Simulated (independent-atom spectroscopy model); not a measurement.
Simulated: angle-resolved photoelectron peak ratio of a uniform film on a substrate, with effective attenuation lengths from TPP-2M inelastic mean free paths (nominal band gaps) corrected for elastic scattering by the single-scattering albedo, Dirac-Hartree-Slater cross sections, magic-angle geometry in the dipole approximation. Angles are from the surface normal. Film CeO₂ (7.13 g/cm³) on Si (2.33 g/cm³), photon energy 5414.7 eV, peaks Ce 3p3/2 (film) and Si 1s (substrate).

Attenuation lengths: 4.90 nm for the film peak in the film, 4.23 nm for the substrate peak in the film and 6.42 nm in the substrate.

Task: The model is R = R∞·[1 − exp(−d/(L_f cos θ))]/exp(−d/(L_s cos θ)), with L_f and L_s the lengths of the film and substrate peaks in the film, and R∞ = 0.6163 the ratio of the two bulk signals. How thick is the film?

| emission angle (°) | film/substrate ratio |
| --- | --- |
| 0 | 4.00 |
| 10 | 4.15 |
| 20 | 4.67 |
| 30 | 5.77 |
| 40 | 8.14 |
| 45 | 10.4 |
| 50 | 14.2 |
| 55 | 21.2 |

Result: d = 8.7 nm. At normal emission 1 − exp(−d/L_f) = 0.831 and exp(−d/L_s) = 0.128, which gives R ≈ 4.00.
